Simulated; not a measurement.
Ga₂O₃ (corundum, R-3c) under volume change, r²SCAN in a plane-wave PAW code, shape and atoms relaxed at each volume.

```csv
V (Å³/atom),E − E(relaxed) (meV/atom),P (GPa),gap on the k-mesh (eV)
8.773,67.4,27.08,4.64
9.063,28.3,16.57,4.26
9.352,6.7,7.61,3.90
9.641,0.0,-0.01,3.56
9.930,6.0,-6.48,3.23
10.220,22.8,-11.98,2.92
10.509,48.8,-16.65,2.63
```

Task: What does a third-order Birch–Murnaghan fit give for V₀, B₀ and B′?

Result: V₀ = 9.64 Å³/atom, B₀ = 233 GPa, B′ = 4.4.

Task: How does the gap respond to pressure near equilibrium?

Result: dE_g/d ln V ≈ -11.1 eV, so dE_g/dP = −(dE_g/d ln V)/B₀ ≈ 48 meV/GPa (for the gap sampled on this mesh).

Symmetry was held in the r²SCAN relaxation. Spin–orbit coupling is left out wherever it is not named.

Potentials: the later of the program's two PAW sets.
